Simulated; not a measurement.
Values for one crystal, relaxed and computed with PBEsol in a plane-wave PAW code; other levels are named.

| Property | Value |
|---|---|
| Volume per atom | 31.49 Å³ |
| Electronic character | metallic (no gap) |
| Gap with spin–orbit coupling | none (metallic) |
| Pressure derivative B′ | 4.5 |
| Bulk modulus (Birch–Murnaghan fit) | 263 kbar |
| Highest zone-centre frequency | 211 cm⁻¹ |
| Density of states at the Fermi level | 0.91 states/eV per atom (mean over ±0.08 eV) |

Question: Which compound is it?
(A) BaTiHO2, P4/mmm (Ba on 1d, Ti on 1a, O on 2f, H on 1b)
(B) CoO, nearly zinc blende
(C) Ba2O, R-3m (Ba on 6c, O on 3a)
(D) Hf2O3, P-4m2 (Hf on 2g, O on 1a, O on 1b, O on 1d)

Answer: C, Ba2O, R-3m (Ba on 6c, O on 3a)

The start of the workflow was typed in or built on a structure type; neither database checked (COD, Materials Project) lists it. Whether it is the stable phase at ambient conditions was not checked. The PBEsol relaxation kept the symmetry of its start; whether a distortion lowers the energy is not shown. The volume moved by -23 % from the start of the relaxation. As this level gives no gap, phonon frequencies hold no LO–TO term and depend on the k-mesh and smearing (Fermi–Dirac, 0.1 eV here). Spin–orbit coupling is left out wherever it is not named.

Potentials: the earlier of the program's two PAW sets. The files were generated under PBE; for other functionals the program regenerates the frozen cores, and for LDA and PBEsol the local potential too.
